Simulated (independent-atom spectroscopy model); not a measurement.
# Tb₇FeI₁₂: ion backscattering

Material: Tb₇FeI₁₂, density 5.836 g/cm³ (from a DFT-relaxed cell). Simulated ion backscattering from a thin film (Rutherford cross sections with L'Ecuyer screening, mean atomic weights, no energy loss or resonances); ideal resolution, and atoms about as light as the ion give no peak.

Conditions: 2.3 MeV ⁴He ions, scattering angle 170°.

```tsv
energy (keV)	assignment	relative intensity	kinematic factor	cross section (b/sr)
1730	Fe	2.0	0.7520	0.663
2029	I	100.0	0.8823	2.76
2081	Tb	87.6	0.9048	4.15
```
